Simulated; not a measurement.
## Which starts lead to the lowest Mn2Te3S cell?

Method: DFT PBE, scalar-relativistic, plane waves, PAW. The screen uses 420 eV, coarse Γ-centred meshes (up to 0.6 Å⁻¹ on the start cell), Gaussian smearing of 0.15 eV, tolerances of 0.08 eV/Å and 0.8 GPa and 16 steps at most, with the symmetry of each start kept. Magnetic atoms start with parallel moments. Energies are free energies per atom, good to about 0.1 eV/atom between metallic cells, end volumes are rough, and groups of ends are read at 0.1 Å.

The candidates are structure types from databases with the species swapped, elements ordered on the sites of database types and random cells on Wyckoff sites, with guessed sizes.

| # | made from | sites | V start (Å³/atom) |
| --- | --- | --- | --- |
| 1 | random sites (P4mm) | Mn 1a, 1a; Te 2c, 1b; S 1b | 25.9 |
| 2 | Hf2CuSb3 cell (P-4m2) | Mn 2g; Te 1b, 2g; S 1a | 23.7 |
| 3 | Li2BiO3 cell (Cmmm) | Mn 4j; Te 4j, 2b; S 2a | 23.2 |
| 4 | random sites (P-62m) | Mn 2d; Te 3g; S 1a | 28.5 |
| 5 | random sites (Cmmm) | Mn 4j; Te 2b, 2d, 2a; S 2c | 26.1 |
| 6 | DyCo3B2 cell (P6/mmm) | Mn 2c; Te 3g; S 1a | 23.5 |
| 7 | random sites (Cmmm) | Mn 4k; Te 4e, 2a; S 2c | 27.5 |
| 8 | random sites (P-62m) | Mn 2c; Te 3f; S 1a | 26.0 |
| 9 | Hf2Sb3Pd cell (P-4m2) | Mn 2g; Te 2g, 1a; S 1b | 23.7 |
| 10 | random sites (P4/mmm) | Mn 2g; Te 1b, 2h; S 1c | 29.0 |
| 11 | ordering on the W3N4 type (P4/mmm) | Mn 2e; Te 1d, 2f; S 1b | 25.5 |
| 12 | random sites (Immm) | Mn 4i; Te 4j, 2c; S 2b | 24.4 |
| 13 | Zr2As3S cell (P4mm) | Mn 1b, 1a; Te 2c, 1b; S 1a | 22.7 |
| 14 | random sites (P4mm) | Mn 2c; Te 2c, 1b; S 1a | 28.8 |
| 15 | random sites (P6/mmm) | Mn 2c; Te 2e, 1b; S 1a | 30.3 |
| 16 | Eu2Ge3Au cell (P-6m2) | Mn 2i; Te 1b, 1c, 1d; S 1a | 26.7 |
| 17 | random sites (P4/mmm) | Mn 2e; Te 2g, 1c; S 1b | 24.5 |
| 18 | random sites (Pmmm) | Mn 2n; Te 1b, 2t; S 1g | 26.1 |
| 19 | random sites (I4/mmm) | Mn 4e; Te 4c, 2a; S 2b | 27.9 |
| 20 | ordering on the W3N4 type (P4/mmm) | Mn 1b, 1d; Te 2e, 1a; S 1c | 25.5 |
| 21 | random sites (P6/mmm) | Mn 2e; Te 1a, 2d; S 1b | 26.8 |

**Question.** Which candidates end lowest after the short relaxation, and how do the others rank?

**Answer.** The lowest end has space group P4mm (No. 99) and 27.4 Å³/atom; only candidate 14 reaches it. The lowest start before relaxing, candidate 11, ends close behind. 3 other ends lie within 0.1 eV/atom of it, so the top isn't resolved yet.

```
 #  E start (eV/atom)  E end (eV/atom)  end group  V end (Å³/atom)       finished  same end as
14               0.81             0.00       P4mm             27.4            yes            -
10               0.98             0.02     P4/mmm             19.9  stopped early            -
11               0.09             0.05     P4/mmm             24.4            yes            -
 9               0.32             0.09      P-4m2             27.5            yes            -
 2               0.32             0.09      P-4m2             27.6            yes            9
20               0.22             0.16     P4/mmm             25.3            yes            -
13               0.48             0.23       P4mm             27.2            yes            -
12               0.59             0.25       Immm             28.6  stopped early            -
 3               0.50             0.30       Cmmm             27.5            yes            -
 6               0.60             0.51     P6/mmm             26.1            yes            -
 1               1.96             0.52       P4mm             24.7  stopped early            -
 8               8.33             0.53      P-62m             42.0            yes            -
 5               3.31             0.59       Cmmm             31.4            yes            -
 4               3.27             0.60      P-62m             34.1            yes            -
17               0.91             0.61     P4/mmm             30.8            yes            -
15               1.29             0.63     P6/mmm             28.1            yes            -
19               0.75             0.65     I4/mmm             31.7            yes            -
16               1.38             0.67      P-6m2             24.0            yes            -
21               2.67             0.71     P6/mmm             41.2            yes            -
 7               2.77             0.86       Cmmm             39.0  stopped early            -
18               2.53             0.93       Pmmm             33.0            yes            -
```

Energies count from the lowest end; groups are read at 0.1 Å. Cells stopped early, at the step cap or the time limit, are upper bounds. Ends are matched loosely, so a merged end can be a slightly distorted copy, and ends listed apart can be strained forms of one structure.

No dispersion correction is applied, so the spacing and binding between layers, chains or molecules are poorly described (P4mm), and this can change margins and order among such cells. Spin–orbit coupling, which can matter for Te, is left out. No Hubbard U is applied to the 3d shell of Mn. Other magnetic orders may lie lower. The runs shown took about 100 CPU minutes on Arm Neoverse N1, a shared host. Some candidate types were left out of the draw beforehand, so a known form may be missing.
